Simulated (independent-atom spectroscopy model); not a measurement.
X-ray fluorescence of TaP₄S₄Cl₅

Material: TaP₄S₄Cl₅, density 2.321 g/cm³ (from a DFT-relaxed cell). Calculated with the Sherman equation for a thick sample under monochromatic light: primary fluorescence only, ideal detector. Only a fixed set of main lines is modelled (Kα, Kβ; from Sc Lℓ, Lη, Lα, Lβ1-4,6,15, Lγ1-3; from Gd Mα and Mβ, which are rough), and Siegbahn partners within 80 eV are merged at their weighted mean. Lines under 1 keV or 0.3 % are left out.

Input settings:

```yaml
task: "xrf"
elements: ["Ta", "P", "S", "Cl"]
counts: [1, 4, 4, 5]
density: 2.321   # g/cm^3
photon_energy: 40.0   # keV
incidence_angle: 45   # deg
take_off_angle: 45   # deg
```

Conditions: 40 keV photons, incidence 45°, take-off 45° from the surface.

```tsv
energy (keV)	assignment	relative intensity	depth (μm)
1.709	Ta Mα1,2	2.9	3.9
1.766	Ta Mβ	0.76	3.0
2.307	S Kα1,2	0.39	2.1
2.622	Cl Kα1,2	0.76	2.1
7.173	Ta Lℓ	3.3	19
8.140	Ta Lα1,2	100.0	27
8.428	Ta Lη	1.9	29
9.213	Ta Lβ4	26.3	37
9.316	Ta Lβ6	1.6	38
9.343	Ta Lβ1	94.6	38
9.488	Ta Lβ3	36.0	40
9.651	Ta Lβ2,15	27.3	42
10.895	Ta Lγ1	15.8	35
11.251	Ta Lγ2,3	12.4	31
```

The depth is the 1/e sampling depth of each line in this geometry.

No peak is listed for P: its lines are not excited, lie outside the range or fall under the cut.
